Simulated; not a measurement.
ZnO (zinc blende, F-43m) at seven volumes, DFT-HSE06 with PAW potentials, scaled uniformly. One row is withheld.

```tsv
V (Å³/atom)	P (GPa)	gap on the k-mesh (eV)
10.857	16.77	2.58
11.215	10.24	2.51
11.573	4.72	2.44
11.931	0.00	2.38
12.289	-4.00	2.31
12.647	?	?
13.005	-10.34	2.19
```

Task: Fit the shown pressures and predict the withheld one.

Result: Third-order Birch–Murnaghan: P = (3/2)B₀(x^(7/2) − x^(5/2))[1 + (3/4)(B′ − 4)(x − 1)] with x = (V₀/V)^(2/3). Least squares on the six rows gives V₀ = 11.931 Å³/atom, B₀ = 144.6 GPa, B′ = 4.35. At V = 12.647, x = 0.9619 and P = -7.43 GPa. The run itself gave -7.42 GPa.

Task: Do the same for the gap.

Result: In y = ln(V/V₀) the gap is close to a straight line over this range, E_g ≈ 2.38 - 2.2y eV, with only a slight downward curvature; at y = 0.0583 that is 2.25 eV. The run gave 2.25 eV.

A made-up cell: these elements were put on the sites of a structure type; the Crystallography Open Database files this formula in space group No. 216, but the cells were not matched. It is not the phase usual at ambient conditions (space group No. 186). The cell was relaxed with HSE06 under the symmetry of its start; whether a distortion lowers the energy is not shown.

Potentials: the later of the program's two PAW sets.
